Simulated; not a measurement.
A plane-wave DFT run (scalar-relativistic PAW potentials unless the input names others): input and command.

```yaml
crystal:
  lattice:
    - [0.0, 3.1309927627, 3.45675989]
    - [3.0609067112, 0.0, 3.45675989]
    - [3.0609067112, 3.1309927627, 0.0]
  atoms:
    - { symbol: Li, position: [0.75, 0.75, 0.75] }
    - { symbol: Li, position: [0.25, 0.25, 0.25] }
    - { symbol: Li, position: [0.5, 0.5, 0.5] }
    - { symbol: Zn, position: [0.0, 0.0, 0.0] }
basis:
  ecutwfc: 420
  ecutrho_ratio: 12
kpoints:
  mp_grid: { grid: [12, 12, 12] }
hamiltonian:
  xc: pbe
scf:
  occupations: { method: gaussian, width: 0.1 }
output:
  forces: true
  eigenvalues: true
  stress: true
relax:
  adjacent_minimum: "off"
  f_tol: 0.01
  max_steps: 80
  cell: { stress_tol: 0.05 }
```

```bash
dft run input.yaml --threads 1 --pin off --max-ram 2560MiB --backend cpu --events-out ev --progress --plain --runs-dir out
```

Abridged log:
```
Pseudopotentials: kind: paw
Pseudopotential: Li, paw, valence charge 3, recommended cutoff 420 eV (normal)
Pseudopotential: Zn, paw, valence charge 12, recommended cutoff 420 eV (normal)
Functional definition: PBE
Crystal: 4 atoms, lattice volume = 66.257 Å³
Basis set: ecut = 420 eV, 1299 PW (Γ), exchange–correlation on 108×108×108 points (8 copies of the dense FFT grid, shifted against one another)
Bands: 15, of which v1, the nominal top of the filled ones, is band 11 counted from 1 (10 counted from 0)
Symmetry: 8 space group operations
Space group: Fmmm (ITA 69), of the structure as read, at distance tolerance 4.0e-5 Å
k-points: 280 of 1728
Initial density: superposition of atomic densities (neutral atoms: chi_scale 0, normalization atom), corrected by the library's trained network
Initial wavefunctions: pseudopotential atomic-orbital guess
Functional: x = pbe(κ = 0.804, μ = 0.21951497), c = pbe(β = 0.06672455)
SCF iter   1: F=—  HF=-3933.513348 eV  |F-HF|=—  |Δ(HF+E_count)|=         —  Δρ=6.78e-4  dr2=4.59e-4  ethr=1.77e-3  ⟨swp⟩=4.6  Hψ=20217  notcnv=0
SCF iter   2: F=—  HF=-3933.512810 eV  |F-HF|=—  |Δ(HF+E_count)|=   5.38e-4  Δρ=8.93e-4  dr2=2.68e-4  ethr=2.18e-6  ⟨swp⟩=2.0  Hψ=7848  notcnv=0
SCF iter   3: F=—  HF=-3933.512725 eV  |F-HF|=—  |Δ(HF+E_count)|=   8.49e-5  Δρ=4.02e-4  dr2=9.56e-5  ethr=1.27e-6  ⟨swp⟩=2.0  Hψ=5501  notcnv=0
SCF iter   4: F=—  HF=-3933.512719 eV  |F-HF|=—  |Δ(HF+E_count)|=   6.32e-6  Δρ=1.78e-4  dr2=2.97e-5  ethr=4.55e-7  ⟨swp⟩=2.0  Hψ=5501  notcnv=0
SCF iter   5: F=—  HF=-3933.512711 eV  |F-HF|=—  |Δ(HF+E_count)|=   7.39e-6  Δρ=1.51e-4  dr2=8.17e-6  ethr=1.42e-7  ⟨swp⟩=2.1  Hψ=4776  notcnv=0
SCF iter   6: F=-3933.512709 eV  HF=-3933.512709 eV  |F-HF|=3.76e-8  |Δ(HF+E_count)|=   2.35e-6  Δρ=8.37e-6  dr2=4.39e-8  ethr=4.76e-10  ⟨swp⟩=4.5  Hψ=17963  notcnv=0
SCF 1 converged in 6 iterations: F = -3933.512709 eV  dr2 = 4.39e-8
relax step   1: F+E_penalty+E_count = -3933.51270874 eV  Δ(F+E_penalty+E_count) = +0.000e0 eV  max|allowed force component| = 6.939e-18 eV/Å  Δτ_max = 0.0000 Å  P = -0.157 GPa  Ω = 66.257 Å³  (6 SCF iters, dr2 threshold 1.00e-7 eV, accepted)
Crystal: 4 atoms, lattice volume = 65.854 Å³
Basis set: ecut = 420 eV, 1307 PW (Γ), exchange–correlation on 108×108×108 points (8 copies of the dense FFT grid, shifted against one another)
Initial density: handed on by an earlier stage of this run
Initial wavefunctions: those handed on with the density
SCF iter   1: F=—  HF=-3933.513812 eV  |F-HF|=—  |Δ(HF+E_count)|=         —  Δρ=4.19e-4  dr2=1.38e-4  ethr=7.19e-7  ⟨swp⟩=2.1  Hψ=27974  notcnv=0
SCF iter   2: F=—  HF=-3933.513779 eV  |F-HF|=—  |Δ(HF+E_count)|=   3.28e-5  Δρ=1.59e-4  dr2=1.95e-5  ethr=6.57e-7  ⟨swp⟩=2.0  Hψ=5610  notcnv=0
   ...
SCF iter   5: F=—  HF=-3933.522401 eV  |F-HF|=—  |Δ(HF+E_count)|=  6.42e-10  Δρ=6.69e-7  dr2=4.96e-10  ethr=2.75e-11  ⟨swp⟩=2.1  Hψ=4825  notcnv=0
SCF iter   6: F=-3933.522401 eV  HF=-3933.522401 eV  |F-HF|=9.55e-12  |Δ(HF+E_count)|=  9.09e-13  Δρ=2.41e-7  dr2=3.73e-11  ethr=1.00e-12  ⟨swp⟩=4.2  Hψ=20941  notcnv=0
SCF 8 converged in 6 iterations: F = -3933.522401 eV  dr2 = 3.73e-11
relax step   8: F+E_penalty+E_count = -3933.52240061 eV  Δ(F+E_penalty+E_count) = -1.864e-5 eV  max|allowed force component| = 9.714e-17 eV/Å  Δτ_max = 0.0000 Å  P = +0.001 GPa  Ω = 65.750 Å³  energy of the carried Pulay correction = +1.905e-5 eV  (6 SCF iters, accepted)
Basis set: ecut = 420 eV, 1257 PW (Γ), exchange–correlation on 120×120×100 points (8 copies of the dense FFT grid, shifted against one another)
Initial wavefunctions: pseudopotential atomic-orbital guess (no wavefunctions were taken with the density)
SCF iter   1: F=—  HF=-3933.522451 eV  |F-HF|=—  |Δ(HF+E_count)|=         —  Δρ=5.53e-5  dr2=2.15e-7  ethr=6.36e-7  ⟨swp⟩=2.0  Hψ=28439  notcnv=0
SCF iter   2: F=—  HF=-3933.522463 eV  |F-HF|=—  |Δ(HF+E_count)|=   1.17e-5  Δρ=5.72e-5  dr2=8.96e-7  ethr=1.03e-9  ⟨swp⟩=2.0  Hψ=7145  notcnv=0
SCF iter   3: F=—  HF=-3933.522466 eV  |F-HF|=—  |Δ(HF+E_count)|=   3.27e-6  Δρ=1.43e-5  dr2=2.76e-8  ethr=1.03e-9  ⟨swp⟩=2.0  Hψ=6319  notcnv=0
SCF iter   4: F=—  HF=-3933.522467 eV  |F-HF|=—  |Δ(HF+E_count)|=   7.33e-7  Δρ=1.89e-6  dr2=7.45e-10  ethr=1.31e-10  ⟨swp⟩=2.0  Hψ=6333  notcnv=0
SCF iter   5: F=—  HF=-3933.522467 eV  |F-HF|=—  |Δ(HF+E_count)|=   8.99e-9  Δρ=5.98e-7  dr2=9.71e-11  ethr=3.55e-12  ⟨swp⟩=2.1  Hψ=5664  notcnv=0
SCF iter   6: F=-3933.522467 eV  HF=-3933.522467 eV  |F-HF|=5.00e-12  |Δ(HF+E_count)|=  3.52e-10  Δρ=7.05e-8  dr2=3.03e-12  ethr=1.00e-12  ⟨swp⟩=4.0  Hψ=13653  notcnv=0
SCF 9 converged in 6 iterations: F = -3933.522467 eV  dr2 = 3.03e-12
SCF converged after 6 iterations
Free energy (F): -3933.522467 eV
Harris-Foulkes:  -3933.522467 eV  (|F-HF|=5.00e-12)
Internal energy: -3933.515005 eV  (E = F + TS)
E sigma→0 (E₀):  -3933.518736 eV
Entropy (-TS):   -0.007462 eV (-1.865 meV/atom)
Fermi energy:    3.582915 eV
--- Forces (eV/Å), atoms counted from 1 ---
  atom   1  Li     0.00000000     0.00000000     0.00000000
  atom   2  Li     0.00000000     0.00000000     0.00000000
  atom   3  Li     0.00000000     0.00000000     0.00000000
  atom   4  Zn     0.00000000     0.00000000     0.00000000
--- Stress (GPa, compression-positive) ---
        0.002548       0.000000       0.000000
        0.000000      -0.000011       0.000000
        0.000000       0.000000       0.020980
  P = ⅓ Tr σ = 0.0078 GPa (0.078 kbar)
--- Relaxed structure (8 steps of the walk, 8 accepted, 1 SCFs on fresh bases) ---
  F+E_penalty+E_count = -3933.52246704 eV   max|allowed force component| = 9.714e-17 eV/Å   (the final SCF, on the basis selected at the relaxed cell)
  cell:  # Å, volume = 65.7501 Å³
    - [0.0, 2.97027654, 3.72653509]
    - [2.97005325, 0.0, 3.72653509]
    - [2.97005325, 2.97027654, 0.0]
  atoms:
    - { symbol: Li, position: [0.75, 0.74999999, 0.75000000] }
    - { symbol: Li, position: [0.25, 0.24999999, 0.25] }
    - { symbol: Li, position: [0.5, 0.49999999, 0.5] }
    - { symbol: Zn, position: [0.0, 0.0, 0.0] }
```

Apart from outputs and empty bands, the input differs from a reference run on usual settings in basis.ecutrho_ratio: not typed → 12. The reference, at the same start, ended its own course with a relaxed volume of 16.44 Å³/atom, pressure 0.01 GPa, largest force 0.000 eV/Å, no gap on the mesh. This run converged in 52 SCF iterations over all its steps (reference: 54) with an energy at zero smearing within 0.01 meV/atom of the reference's, a relaxed volume of 16.44 Å³/atom, pressure 0.01 GPa, largest force 0.000 eV/Å, no gap on the mesh.

It took 2.6 min on 1 thread of Intel(R) Xeon(R) Platinum 8259CL CPU @ 2.50GHz (Skylake/Cascade Lake), on a shared host, peak memory 0.76 GiB.